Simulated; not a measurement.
Input:

Input:
```yaml
crystal:
  lattice:
    - [2.8693136965, 0.0, 0.0]
    - [-1.4346568483, 2.4848985526, 0.0]
    - [0.0, 0.0, 9.3551406833]
  atoms:
    - { symbol: Ag, position: [0.0, 0.0, 0.0] }
    - { symbol: Ag, position: [0.0, 0.0, 0.5] }
    - { symbol: Ag, position: [0.3333333333, 0.6666666667, 0.25] }
    - { symbol: Ag, position: [0.6666666667, 0.3333333333, 0.75] }
kpoints:
  mp_grid: { grid: [16, 16, 5] }
  band_path:
    path:
      - [[0.0, 0.0, 0.0], [0.5, 0.0, 0.0], [0.3333333333, 0.3333333333, 0.0], [0.0, 0.0, 0.0], [0.0, 0.0, 0.5], [0.5, 0.0, 0.5], [0.3333333333, 0.3333333333, 0.5], [0.0, 0.0, 0.5]]  # Γ-M-K-Γ-A-L-H-A
      - [[0.5, 0.0, 0.5], [0.5, 0.0, 0.0]]  # L-M
      - [[0.3333333333, 0.3333333333, 0.5], [0.3333333333, 0.3333333333, 0.0]]  # H-K
    npoints: 12
basis: { xc_grid: 2 }
hamiltonian:
  xc: pbesol
  pseudopotentials: { kind: paw }
scf:
  n_extra_bands: 8
  convergence: { dr2_threshold: 0.0000000001 }
  occupations: { method: gaussian, width: 0.1 }
checkpoint: { write: metal.run }
output:
  forces: true
  stress: true
  eigenvalues: true
  cutoff_correction: 700 eV
  dos:
    e_range: [-15.0, 12.0]
    de: 0.05
    nscf_kmesh: { grid: [25, 25, 7] }
    projected: { site_lists: { cell: [Ag] } }
```

Output (shortened):

```
Pseudopotential: Ag, paw, valence charge 19
Functional definition: PBEsol
Crystal: 4 atoms, lattice volume = 66.702 Å³
Basis set: ecut = 420 eV, 1315 PW (Γ), exchange–correlation on 40×40×128 points (8 copies of the dense FFT grid, shifted against one another)
Bands: 46, of which v1, the nominal top of the filled ones, is band 38 counted from 1 (37 counted from 0)
Symmetry: 24 space group operations
Space group: P63/mmc (ITA 194), of the structure as read, at distance tolerance 4.1e-5 Å
k-points: 90 of 1280
SCF iter   1: F=—  HF=-30088.996316 eV  |F-HF|=—  |Δ(HF+E_count)|=         —  Δρ=1.01e-2  dr2=6.24e-2  ethr=1.77e-3  ⟨swp⟩=5.4  Hψ=13127  notcnv=0  defer=107
preconditioner: auto → Kerker (q_TF=auto, 2.788 Å⁻¹)
SCF iter   2: F=—  HF=-30088.980228 eV  |F-HF|=—  |Δ(HF+E_count)|=   1.61e-2  Δρ=2.71e-3  dr2=4.47e-3  ethr=8.21e-5  ⟨swp⟩=2.8  Hψ=7714  notcnv=0  defer=122
SCF iter   3: F=—  HF=-30088.979003 eV  |F-HF|=—  |Δ(HF+E_count)|=   1.23e-3  Δρ=1.07e-3  dr2=4.07e-4  ethr=5.88e-6  ⟨swp⟩=2.0  Hψ=5169  notcnv=0  defer=122
SCF iter   4: F=—  HF=-30088.978950 eV  |F-HF|=—  |Δ(HF+E_count)|=   5.26e-5  Δρ=1.51e-4  dr2=9.42e-6  ethr=5.35e-7  ⟨swp⟩=2.8  Hψ=7795  notcnv=0  defer=122
SCF iter   5: F=—  HF=-30088.978962 eV  |F-HF|=—  |Δ(HF+E_count)|=   1.24e-5  Δρ=4.09e-5  dr2=1.74e-6  ethr=1.24e-8  ⟨swp⟩=2.3  Hψ=7307  notcnv=0  defer=122
SCF iter   6: F=—  HF=-30088.978960 eV  |F-HF|=—  |Δ(HF+E_count)|=   1.96e-6  Δρ=1.96e-5  dr2=2.64e-7  ethr=2.29e-9  ⟨swp⟩=2.2  Hψ=5698  notcnv=0  defer=122
SCF iter   7: F=—  HF=-30088.978960 eV  |F-HF|=—  |Δ(HF+E_count)|=   7.00e-8  Δρ=4.71e-6  dr2=2.70e-8  ethr=3.47e-10  ⟨swp⟩=2.1  Hψ=6354  notcnv=0  defer=122
SCF iter   8: F=—  HF=-30088.978960 eV  |F-HF|=—  |Δ(HF+E_count)|=   5.66e-9  Δρ=1.16e-6  dr2=1.38e-9  ethr=3.55e-11  ⟨swp⟩=2.5  Hψ=5547  notcnv=0  defer=122
SCF iter   9: F=-30088.978960 eV  HF=-30088.978960 eV  |F-HF|=6.18e-11  |Δ(HF+E_count)|=  2.69e-10  Δρ=3.39e-7  dr2=9.84e-11  ethr=1.00e-12  ⟨swp⟩=7.6  Hψ=17945  notcnv=0
SCF 1 converged in 9 iterations: F = -30088.978960 eV  dr2 = 9.84e-11
NSCF: frozen V_eff on 111 k-points
NSCF: frozen V_eff on 260 k-points
SCF converged after 9 iterations
Free energy (F): -30088.978960 eV
Harris-Foulkes:  -30088.978960 eV  (|F-HF|=6.18e-11)
Internal energy: -30088.971872 eV  (E = F + TS)
E sigma→0 (E₀):  -30088.975416 eV
Entropy (-TS):   -0.007088 eV (-1.772 meV/atom)
Estimated correction to a cutoff of 700 eV: -0.005355 eV
Fermi energy:    17.602884 eV
--- Per-component energies (eV) ---
  E_band       = -912.534839
  E_kinetic    = 2109.909885
  E_local      = -8637.103120  (includes V_loc(G=0)·N_el)
  E_nonlocal   = 329.733063
  E_hartree    = 3933.645064
  E_xc         = -735.375277
  E_vxc        = -938.341297  (∫ρ·V_xc dr)
  E_paw        = -15337.750529  (= ΣΔE_a)
  E_vpaw       = -1644.025362  (= ΣTr[D̂ρ^β])
  E_aug_tail   = 0.001196  (compensation charges beyond the density's cutoff)
  E_ewald      = -11753.323110
  E_core_change = 1.290956  (= ΣΔE_core)
  E_smearing   = -0.007088  (= −TS)
  E_closure    =  0.000000  (closes the sum)
  Σ components = -30088.978960   (vs F -30088.978960, Δ=0.00e0)
  [band-id]    e_kinetic+e_local+e_nonlocal+2·e_hartree+e_vxc+e_vpaw+e_augmentation_tail = -912.535507   (vs E_band -912.534839, Δ=-6.68e-4)
--- Forces (eV/Å), atoms counted from 1 ---
  atom   1  Ag     0.00000000     0.00000000     0.00000000
  atom   2  Ag     0.00000000     0.00000000     0.00000000
  atom   3  Ag     0.00000000     0.00000000     0.00000000
  atom   4  Ag     0.00000000     0.00000000     0.00000000
  max |Σ_I F_I| component: 2.31e-18 eV/Å
--- Stress (GPa, compression-positive) ---
       -0.004222       0.000000       0.000000
        0.000000      -0.004222       0.000000
        0.000000       0.000000       0.001720
  P = ⅓ Tr σ = -0.0022 GPa (-0.022 kbar)
--- Band table (eV; the first three rows and the last of 90) ---
  k-point 0: bands = ["-74.2260", "-74.2199", "-74.2106", "-74.2045", "-37.8135", "-37.7271", "-37.7195", "-37.6577", "-37.6577", "-37.6481", "-37.6481", "-37.6381", "-37.6381", "-37.6322", "-37.6285", "-37.6285", "9.6691", "11.1110", "11.1188", "11.1525", …
  k-point 1: bands = ["-74.2256", "-74.2208", "-74.2098", "-74.2049", "-37.8091", "-37.7515", "-37.6950", "-37.6571", "-37.6571", "-37.6497", "-37.6497", "-37.6366", "-37.6365", "-37.6365", "-37.6291", "-37.6291", "9.7496", "10.7713", "11.1688", "11.2586", …
  k-point 2: bands = ["-74.2244", "-74.2226", "-74.2079", "-74.2061", "-37.7963", "-37.7765", "-37.6697", "-37.6553", "-37.6553", "-37.6526", "-37.6526", "-37.6496", "-37.6336", "-37.6336", "-37.6309", "-37.6309", "9.9842", "10.3473", "11.2114", "11.2585", …
  k-point 89: bands = ["-74.2057", "-74.2057", "-74.1964", "-74.1964", "-37.7736", "-37.7716", "-37.7662", "-37.7561", "-37.7436", "-37.7427", "-37.7253", "-37.7229", "-37.6904", "-37.6818", "-37.6772", "-37.6750", "11.7640", "11.7742", "12.0342", "12.0972", …
```

Cost: very roughly 40 core-seconds on shared cores.

Space group P6_3/mmc (dhcp (α-La type)). The first step of the workflow began from a Materials Project structure, measured or hypothetical; the Crystallography Open Database files this formula in space group No. 194, but the cells were not matched. It is not the phase usual at ambient conditions (space group No. 225). Symmetry was held in the PBEsol relaxation; whether a distortion lowers the energy is not shown. No spin polarisation was allowed. Scalar-relativistic: spin–orbit coupling is off unless named, which matters more the heavier the elements.

Potentials: the later of the program's two PAW sets.

The program is a plane-wave DFT code.
